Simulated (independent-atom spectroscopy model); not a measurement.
**X-ray reflectivity of WSe₂ / SiO₂**

Model calculation of the specular X-ray reflectivity by Parratt recursion with Névot-Croce roughness and Henke factors; no beam divergence or background; θ is the grazing angle of incidence, not 2θ. Photon energy 17479.3 eV; layers from the top.

```
layer  density (g/cm³)  thickness (nm)  roughness of its top (nm)
 WSe₂             8.64            5.37                       0.14
 SiO₂              2.2       substrate                        0.3
```

| θ (°) | log₁₀ R |
| --- | --- |
| 0.1 | -0.09 |
| 0.15 | -0.39 |
| 0.2 | -0.70 |
| 0.25 | -1.09 |
| 0.3 | -1.57 |
| 0.35 | -2.21 |
| 0.4 | -3.19 |
| 0.45 | -3.25 |
| 0.5 | -2.86 |
| 0.55 | -2.79 |
| 0.6 | -2.89 |
| 0.65 | -3.13 |
| 0.7 | -3.55 |
| 0.75 | -4.20 |
| 0.8 | -4.41 |
| 0.85 | -4.00 |
| 0.9 | -3.82 |
| 0.95 | -3.81 |
| 1 | -3.95 |
| 1.05 | -4.22 |
| 1.1 | -4.66 |
| 1.15 | -5.04 |
| 1.2 | -4.84 |
| 1.25 | -4.61 |
| 1.3 | -4.53 |
| 1.35 | -4.58 |
| 1.4 | -4.76 |
| 1.45 | -5.04 |
| 1.5 | -5.36 |
| 1.55 | -5.42 |
| 1.6 | -5.26 |
| 1.65 | -5.15 |
| 1.7 | -5.15 |
| 1.75 | -5.24 |
| 1.8 | -5.42 |
| 1.85 | -5.65 |
| 1.9 | -5.80 |
| 1.95 | -5.78 |
| 2 | -5.70 |
| 2.05 | -5.67 |
| 2.1 | -5.71 |
| 2.15 | -5.82 |
| 2.2 | -5.97 |
| 2.25 | -6.11 |
| 2.3 | -6.17 |
| 2.35 | -6.16 |
| 2.4 | -6.14 |
| 2.45 | -6.16 |
| 2.5 | -6.23 |
| 2.55 | -6.33 |
| 2.6 | -6.44 |
| 2.65 | -6.51 |
| 2.7 | -6.55 |
| 2.75 | -6.56 |
| 2.8 | -6.59 |
| 2.85 | -6.63 |
| 2.9 | -6.70 |
| 2.95 | -6.78 |
| 3 | -6.86 |
| 3.05 | -6.91 |

The reflectivity stays below one half from 0.15° on. Away from its ends the grid shows 6 minima deeper than 0.02 in log₁₀ R, and log₁₀ R is -6.9 at 3.05°.
